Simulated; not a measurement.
Mn: computed property card

Mn:
```
CELL_PARAMETERS angstrom
      0.00000     1.71448     1.71448
      1.71448     0.00000     1.71448
      1.71448     1.71448     0.00000
ATOMIC_POSITIONS crystal
  Mn 0.00000 0.00000 0.00000
```

Space group Fm-3m (No. 225), fcc (Cu type); conventional cell a = 3.4290 Å, b = 3.4290 Å, c = 3.4290 Å, α = 90.00°, β = 90.00°, γ = 90.00°.

Method: LDA (plane waves, PAW). Geometry: relaxed at this level of theory. Other levels are named where they apply.

Cell and energy:

- Volume per atom = 10.08 Å³
- Density = 9.05 g/cm³

Electronic structure:

Electronic character: metallic (no gap)
Density of states at the Fermi level: 1.4 states/eV per atom (mean over ±0.08 eV)

Magnetism:

* **Magnetic order**: non-magnetic (starting moments vanished)

This is a known high-temperature phase of the composition, computed here at zero pressure and temperature. Symmetry was held in the LDA relaxation; its stability against distortions is not shown here. The workflow began spin-polarised and lost its moments.

Potentials: the later of the program's two PAW sets.
